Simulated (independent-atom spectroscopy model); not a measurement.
Model calculation of the refractive index n = 1 − δ + i β from Henke atomic scattering factors, independent atoms; the tables cover 30 eV to 30 keV.

The intended calculation: Mg₃Ga₇Co₂, density 5.798 g/cm³, photon energy 524.9 eV.

Question: The run returned δ = 2.875e-04 and β = 7.877e-05. What was wrong with the input?

Answer: The density was typed ten times too small, and δ and β scale with it. The sound input gives δ = 2.875e-03 and β = 7.877e-04. The typed input was:

```yaml
formula: Mg3Ga7Co2
density: 0.5798   # g/cm3
photon_energy: 524.9   # eV
```
